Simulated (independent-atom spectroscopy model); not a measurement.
# Electron backscattering and penetration of SrCdAs₂O₇

Material: SrCdAs₂O₇, density 4.831 g/cm³ (from a DFT-relaxed cell). Monte Carlo simulation with 6000 electron tracks, free-atom Dirac elastic cross sections and the Joy-Luo stopping power; no straggling, secondaries or channelling.

Beam tilt 0° from the normal.

```csv
beam (keV),backscatter coefficient,mean exit energy / beam energy,depth holding 99 % of tracks (nm),median deposition depth (nm),radius holding 90 % of exits (nm)
5,0.28,0.68,210,65,100
7,0.29,0.68,340,110,190
15,0.29,0.69,1200,380,660
```

Run: 0.58 s of CPU time on 1 thread of Intel(R) Xeon(R) Processor @ 2.60GHz (shared host), peak memory 0.87 GiB.
